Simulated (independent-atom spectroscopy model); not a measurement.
X-ray reflectivity of AlAs / Si

Calculated: specular X-ray reflectivity by Parratt recursion with Névot-Croce roughness and Henke factors; no beam divergence or background; θ is the grazing angle of incidence, not 2θ. Photon energy 8047.8 eV; layers from the top.

```
layer  density (g/cm³)  thickness (nm)  roughness of its top (nm)
 AlAs             3.26            6.58                       0.69
   Si             2.33       substrate                       0.48
```

```csv
θ (°),log₁₀ R
0.1,-0.01
0.15,-0.02
0.2,-0.04
0.25,-0.66
0.3,-1.11
0.35,-1.44
0.4,-1.73
0.45,-2.01
0.5,-2.29
0.55,-2.57
0.6,-2.86
0.65,-3.13
0.7,-3.36
0.75,-3.51
0.8,-3.59
0.85,-3.63
0.9,-3.68
0.95,-3.75
1,-3.84
1.05,-3.95
1.1,-4.10
1.15,-4.28
1.2,-4.49
1.25,-4.72
1.3,-4.97
1.35,-5.18
1.4,-5.30
1.45,-5.32
1.5,-5.30
1.55,-5.29
1.6,-5.31
1.65,-5.37
1.7,-5.47
1.75,-5.60
1.8,-5.78
1.85,-6.00
1.9,-6.28
1.95,-6.64
2,-7.03
2.05,-7.23
2.1,-7.12
2.15,-6.96
2.2,-6.86
2.25,-6.84
2.3,-6.86
2.35,-6.94
2.4,-7.07
2.45,-7.24
2.5,-7.47
2.55,-7.78
2.6,-8.22
2.65,-8.92
```

The reflectivity stays below one half from 0.25° on. Away from its ends the grid shows 2 minima deeper than 0.02 in log₁₀ R, and log₁₀ R is -8.9 at 2.65°.
